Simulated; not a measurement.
Relaxed-ion elastic tensor of InRu$_{3}$N (anti-perovskite, Pm-3m) in GPa (Voigt order), the unnamed program at the PBEsol level (PAW); density 10.91 g/cm³, 13.15 Å³ per atom.

```
438  182  182  0.0  0.0  0.0
182  438  182  0.0  0.0  0.0
182  182  438  0.0  0.0  0.0
0.0  0.0  0.0  124  0.0  0.0
0.0  0.0  0.0  0.0  124  0.0
0.0  0.0  0.0  0.0  0.0  124
```

Task: Is the crystal mechanically stable?

Result: Yes: the smallest eigenvalue of C is 124 GPa.

Task: Work out the Voigt, Reuss and Hill averages.

Result: K_V = 267, K_R = 267, K_H = 267; G_V = 126, G_R = 126, G_H = 126 GPa.

Task: Give Young's modulus, Poisson's ratio, Pugh's ratio and the universal anisotropy index.

Result: E = 9KG/(3K + G) = 326 GPa; ν = 0.30; K/G = 2.13 (ductile by the Pugh limit of 1.75); A_U = 5G_V/G_R + K_V/K_R − 6 = 0.00.

Task: Estimate the sound speeds and the Debye temperature.

Result: v_l = √((K + 4G/3)/ρ) = 6320 m/s, v_t = √(G/ρ) = 3390 m/s, mean 3790 m/s; Θ = (h/k)(3n/4πV)^(1/3) v_m = 478 K.

Task: Give the Zener ratio and Young's modulus along [100], [110] and [111].

Result: A = 2C44/(C11 − C12) = 0.97; 1/E = S11 − 2(S11 − S12 − S44/2)Γ with Γ = 0, 1/4, 1/3 gives 332, 325, 322 GPa.

The start of the workflow was typed in or built on a structure type; neither database checked (COD, Materials Project) lists it. Its standing as an ambient phase is unchecked. The PBEsol relaxation kept the symmetry of its start; whether a distortion lowers the energy is not shown. The workflow began spin-polarised and lost its moments. As this level gives no gap, shear constants depend on the k-mesh and smearing (Fermi–Dirac, 0.1 eV here).

Potentials: the earlier of the program's two PAW sets. The files were generated under PBE; for other functionals the program regenerates the frozen cores, and for LDA and PBEsol the local potential too.
